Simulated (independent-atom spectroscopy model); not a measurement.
## X-ray reflectivity of InP / Ni / C / La₂O₃ / MgO

Model calculation of the specular X-ray reflectivity by Parratt recursion with Névot-Croce roughness and Henke factors; no beam divergence or background; θ is the grazing angle of incidence, not 2θ. Photon energy 8047.8 eV; layers from the top.

```tsv
layer	density (g/cm³)	thickness (nm)	roughness of its top (nm)
InP	4.38	8.29	0.68
Ni	8.35	3.79	0.53
C	1.94	2.37	0.79
La₂O₃	5.73	2.24	0.48
MgO	3.58	substrate	0.75
```

(θ (°), log₁₀ R): (0.100, -0.03), (0.150, -0.04), (0.200, -0.06), (0.250, -0.10), (0.300, -0.29), (0.350, -0.70), (0.400, -1.50), (0.450, -2.68), (0.500, -1.95), (0.550, -1.68), (0.600, -1.61), (0.650, -1.66), (0.700, -1.83), (0.750, -2.14), (0.800, -2.50), (0.850, -2.60), (0.900, -2.50), (0.950, -2.49), (1.000, -2.64), (1.050, -3.00), (1.100, -3.71), (1.150, -4.89), (1.200, -3.85), (1.250, -3.63), (1.300, -3.73), (1.350, -4.06), (1.400, -4.45), (1.450, -4.31), (1.500, -4.09), (1.550, -4.03), (1.600, -4.14), (1.650, -4.38), (1.700, -4.78), (1.750, -5.39), (1.800, -6.33), (1.850, -7.18), (1.900, -8.93), (1.950, -6.45), (2.000, -5.75), (2.050, -5.41), (2.100, -5.27), (2.150, -5.26), (2.200, -5.38), (2.250, -5.61), (2.300, -5.94), (2.350, -6.23), (2.400, -6.34), (2.450, -6.42), (2.500, -6.68), (2.550, -7.38), (2.600, -8.07), (2.650, -6.95), (2.700, -6.60), (2.750, -6.49), (2.800, -6.51), (2.850, -6.61), (2.900, -6.74), (2.950, -6.84), (3.000, -6.92), (3.050, -7.04)

The reflectivity stays below one half from 0.35° on. Away from its ends the grid shows 6 minima deeper than 0.02 in log₁₀ R, and log₁₀ R is -7.0 at 3.05°.
